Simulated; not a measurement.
Geometry optimisation: input, command and trajectory.

```yaml
crystal:
  lattice:
    - [4.737487153, 0.0, 0.0]
    - [0.0, 4.737487153, 0.0]
    - [0.0, 0.0, 7.2284654932]
  atoms:
    - { symbol: In, position: [0.0, 0.0, 0.0] }
    - { symbol: In, position: [0.5, 0.5, 0.0] }
    - { symbol: In, position: [0.0, 0.5, 0.27] }
    - { symbol: In, position: [0.5, 0.0, 0.73] }
    - { symbol: Sb, position: [0.0, 0.5, 0.7] }
    - { symbol: Sb, position: [0.5, 0.0, 0.3] }
basis:
  ecutwfc: 420
kpoints:
  mp_grid: { grid: [4, 4, 4] }
hamiltonian:
  xc: pbe
scf:
  occupations: { method: gaussian, width: 0.1 }
  lower_state_search: "off"
output:
  forces: true
  stress: true
  eigenvalues: true
relax:
  adjacent_minimum: "off"
  f_tol: 0.04
  max_steps: 70
  cell: { stress_tol: 0.4 }
```

```bash
dft run input.yaml --threads 1 --pin off --max-ram 2560MiB --backend cpu --events-out ev --progress --plain --runs-dir out
```

These are results of DFT PBE, scalar-relativistic, plane waves, PAW, not measurements.

Of 9 frames 9 are shown, positions in Å and forces in eV/Å; the SCF threshold varies from step to step. Steps run on the plane waves of an earlier cell, with a Pulay correction in the pressure. The basis is chosen afresh for the last frame, the zero of the energies, and at times for earlier ones too; energy and pressure step there, also at an unchanged geometry.

```xyz
6
Lattice="4.7375 0.0000 0.0000 0.0000 4.7375 0.0000 0.0000 0.0000 7.2285" Properties=species:S:1:pos:R:3:forces:R:3 pbc="T T T" step=1 free_energy_over_end_meV_per_atom=145.44 pressure_GPa=4.86
In    0.0000    0.0000    0.0000    0.0000    0.0000    0.0000
In    2.3687    2.3687    0.0000    0.0000    0.0000    0.0000
In    0.0000    2.3687    1.9517    0.0000    0.0000    1.3204
In    2.3687    0.0000    5.2768    0.0000    0.0000   -1.3204
Sb    0.0000    2.3687    5.0599    0.0000    0.0000   -0.7317
Sb    2.3687    0.0000    2.1685    0.0000    0.0000    0.7317
6
Lattice="4.8127 0.0000 0.0000 0.0000 4.8127 0.0000 0.0000 0.0000 7.4641" Properties=species:S:1:pos:R:3:forces:R:3 pbc="T T T" step=2 free_energy_over_end_meV_per_atom=55.45 pressure_GPa=0.71
In    0.0000    0.0000    0.0000    0.0000    0.0000    0.0000
In    2.4064    2.4064    0.0000    0.0000    0.0000    0.0000
In    0.0000    2.4064    2.2201    0.0000    0.0000    0.2106
In    2.4064    0.0000    5.2440    0.0000    0.0000   -0.2106
Sb    0.0000    2.4064    5.1398    0.0000    0.0000    0.1952
Sb    2.4064    0.0000    2.3243    0.0000    0.0000   -0.1952
6
Lattice="4.7767 0.0000 0.0000 0.0000 4.7767 0.0000 0.0000 0.0000 7.6520" Properties=species:S:1:pos:R:3:forces:R:3 pbc="T T T" step=3 free_energy_over_end_meV_per_atom=34.65 pressure_GPa=0.29
In    0.0000    0.0000    0.0000    0.0000    0.0000    0.0000
In    2.3884    2.3884    0.0000    0.0000    0.0000    0.0000
In    0.0000    2.3884    2.3804    0.0000    0.0000    0.1736
In    2.3884    0.0000    5.2716    0.0000    0.0000   -0.1736
Sb    0.0000    2.3884    5.3301    0.0000    0.0000    0.1539
Sb    2.3884    0.0000    2.3219    0.0000    0.0000   -0.1539
6
Lattice="4.6825 0.0000 0.0000 0.0000 4.6825 0.0000 0.0000 0.0000 8.0044" Properties=species:S:1:pos:R:3:forces:R:3 pbc="T T T" step=4 free_energy_over_end_meV_per_atom=6.41 pressure_GPa=0.00
In    0.0000    0.0000    0.0000    0.0000    0.0000    0.0000
In    2.3412    2.3412    0.0000    0.0000    0.0000    0.0000
In    0.0000    2.3412    2.6651    0.0000    0.0000    0.0293
In    2.3412    0.0000    5.3393    0.0000    0.0000   -0.0293
Sb    0.0000    2.3412    5.6709    0.0000    0.0000    0.0280
Sb    2.3412    0.0000    2.3335    0.0000    0.0000   -0.0280
6
Lattice="4.6282 0.0000 0.0000 0.0000 4.6282 0.0000 0.0000 0.0000 8.1910" Properties=species:S:1:pos:R:3:forces:R:3 pbc="T T T" step=5 free_energy_over_end_meV_per_atom=3.13 pressure_GPa=-0.05
In    0.0000    0.0000    0.0000    0.0000    0.0000    0.0000
In    2.3141    2.3141    0.0000    0.0000    0.0000    0.0000
In    0.0000    2.3141    2.8011    0.0000    0.0000   -0.0409
In    2.3141    0.0000    5.3899    0.0000    0.0000    0.0409
Sb    0.0000    2.3141    5.8394    0.0000    0.0000   -0.0254
Sb    2.3141    0.0000    2.3517    0.0000    0.0000    0.0254
6
Lattice="4.6108 0.0000 0.0000 0.0000 4.6108 0.0000 0.0000 0.0000 8.2278" Properties=species:S:1:pos:R:3:forces:R:3 pbc="T T T" step=6 free_energy_over_end_meV_per_atom=2.40 pressure_GPa=-0.14
In    0.0000    0.0000    0.0000    0.0000    0.0000    0.0000
In    2.3054    2.3054    0.0000    0.0000    0.0000    0.0000
In    0.0000    2.3054    2.7839    0.0000    0.0000    0.0185
In    2.3054    0.0000    5.4439    0.0000    0.0000   -0.0185
Sb    0.0000    2.3054    5.8417    0.0000    0.0000   -0.0701
Sb    2.3054    0.0000    2.3861    0.0000    0.0000    0.0701
6
Lattice="4.5732 0.0000 0.0000 0.0000 4.5732 0.0000 0.0000 0.0000 8.2760" Properties=species:S:1:pos:R:3:forces:R:3 pbc="T T T" step=7 free_energy_over_end_meV_per_atom=1.73 pressure_GPa=-0.14
In    0.0000    0.0000    0.0000    0.0000    0.0000    0.0000
In    2.2866    2.2866    0.0000    0.0000    0.0000    0.0000
In    0.0000    2.2866    2.7394    0.0000    0.0000    0.0819
In    2.2866    0.0000    5.5367    0.0000    0.0000   -0.0819
Sb    0.0000    2.2866    5.7978    0.0000    0.0000   -0.0550
Sb    2.2866    0.0000    2.4782    0.0000    0.0000    0.0550
6
Lattice="4.5842 0.0000 0.0000 0.0000 4.5842 0.0000 0.0000 0.0000 8.2529" Properties=species:S:1:pos:R:3:forces:R:3 pbc="T T T" step=8 free_energy_over_end_meV_per_atom=1.24 pressure_GPa=-0.13
In    0.0000    0.0000    0.0000    0.0000    0.0000    0.0000
In    2.2921    2.2921    0.0000    0.0000    0.0000    0.0000
In    0.0000    2.2921    2.7613    0.0000    0.0000   -0.0188
In    2.2921    0.0000    5.4916    0.0000    0.0000    0.0188
Sb    0.0000    2.2921    5.7836    0.0000    0.0000    0.0100
Sb    2.2921    0.0000    2.4693    0.0000    0.0000   -0.0100
6
Lattice="4.5842 0.0000 0.0000 0.0000 4.5842 0.0000 0.0000 0.0000 8.2529" Properties=species:S:1:pos:R:3:forces:R:3 pbc="T T T" step=9 free_energy_over_end_meV_per_atom=0.00 pressure_GPa=-0.04
In    0.0000    0.0000    0.0000    0.0000    0.0000    0.0000
In    2.2921    2.2921    0.0000    0.0000    0.0000    0.0000
In    0.0000    2.2921    2.7613    0.0000    0.0000   -0.0212
In    2.2921    0.0000    5.4916    0.0000    0.0000    0.0212
Sb    0.0000    2.2921    5.7836    0.0000    0.0000    0.0123
Sb    2.2921    0.0000    2.4693    0.0000    0.0000   -0.0123
```

The start puts this composition into another compound's structure type, which needn't suit it. At the end the space group is P4/nmm (tolerance 0.05 Å).

It took 90 s on 1 thread of Intel(R) Xeon(R) Platinum 8488C (Sapphire Rapids), with other jobs on the host, peak memory 0.52 GiB.

The k mesh is coarse.